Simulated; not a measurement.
AlAs (zinc blende, F-43m), r²SCAN (plane waves, PAW): ε∞ = 8.21, cell volume 45.76 Å³. Infrared-active transverse modes:

```csv
ω_TO (cm⁻¹),oscillator strength S_xx (e²/amu)
357.7,0.2375
```

**Question.** Compute the static dielectric constant.

**Answer.** Each mode adds (4.921e7/V) S/ω²: 2.00. So ε0 = 10.2.

**Question.** What LO frequency does the Lyddane–Sachs–Teller relation give?

**Answer.** ω_LO = ω_TO √(ε0/ε∞) = 399 cm⁻¹.

Symmetry was held in the r²SCAN relaxation; phonons on a q-mesh show no instability. Scalar-relativistic: spin–orbit coupling is off unless named, which matters more the heavier the elements.

Potentials: the later of the program's two PAW sets.
